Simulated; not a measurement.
γ-Si$_{3}$N$_{4}$ (cubic spinel, high-pressure phase, space group Fd-3m)

```yaml
crystal:
  lattice:
    - [0.00000, 3.87184, 3.87184]
    - [3.87184, 0.00000, 3.87184]
    - [3.87184, 3.87184, 0.00000]
  atoms:
    - { symbol: Si, position: [0.62500, 0.62500, 0.62500] }
    - { symbol: Si, position: [0.12500, 0.62500, 0.62500] }
    - { symbol: Si, position: [0.62500, 0.12500, 0.62500] }
    - { symbol: Si, position: [0.62500, 0.62500, 0.12500] }
    - { symbol: Si, position: [0.25000, 0.25000, 0.25000] }
    - { symbol: Si, position: [0.00000, 0.00000, 0.00000] }
    - { symbol: N, position: [0.86755, 0.86755, 0.86755] }
    - { symbol: N, position: [0.39735, 0.86755, 0.86755] }
    - { symbol: N, position: [0.86755, 0.39735, 0.86755] }
    - { symbol: N, position: [0.86755, 0.86755, 0.39735] }
    - { symbol: N, position: [0.38245, 0.38245, 0.38245] }
    - { symbol: N, position: [0.85265, 0.38245, 0.38245] }
    - { symbol: N, position: [0.38245, 0.85265, 0.38245] }
    - { symbol: N, position: [0.38245, 0.38245, 0.85265] }
```

The volume is varied about the relaxed value V₀ at fixed cell shape. The atoms relax within the cell's symmetry.

Method: PBEsol (plane waves to 420 eV, PAW, scalar-relativistic). k mesh 6×6×6 (Γ-centred), Fermi-Dirac smearing 0.05 eV. E stands for the smeared free energy. Compression counts positive. Si3N4 was placed on the spinel prototype, the structure of its known high-pressure γ phase; the ambient phases have space group No. 159 or 176. Si3N4 was relaxed with its symmetry unable to fall. The zero of ΔE is the relaxed starting cell.

```csv
V (Å³/atom),ΔE (meV/atom)
7.463,95.3
7.629,withheld
7.794,31.8
7.960,13.7
8.126,3.3
8.292,0.0
8.458,3.1
8.624,11.9
8.789,26.0
8.955,44.7
9.121,67.6
```

Question: Fit a third-order Birch-Murnaghan form (E₀, V₀, B₀, B₀′ free) to the given rows and predict ΔE at V = 7.629.

Answer: Least squares on the 10 given rows: ΔE = E₀ + (9V₀B₀/16)·y²·[2 + (B₀′ − 4)y], y = (V₀/V)^(2/3) − 1, with V₀ = 8.291 Å³/atom, B₀ = 307.8 GPa (160.2 GPa = 1 eV/Å³; the term in eV is multiplied by 1000), B₀′ = 4.18, E₀ = 0.00 meV/atom; root-mean-square residual 0.06 meV/atom. At 7.629 the fit gives 58.6 meV/atom; the calculation gives 58.7 meV/atom, so the interpolation is off by -0.1 (-0.2 %). For the pressure the fit gives 30.5 GPa against the computed 30.4 GPa.

(A scan under strain: stresses follow from slopes of the energy per volume, elastic moduli from its curvatures.)
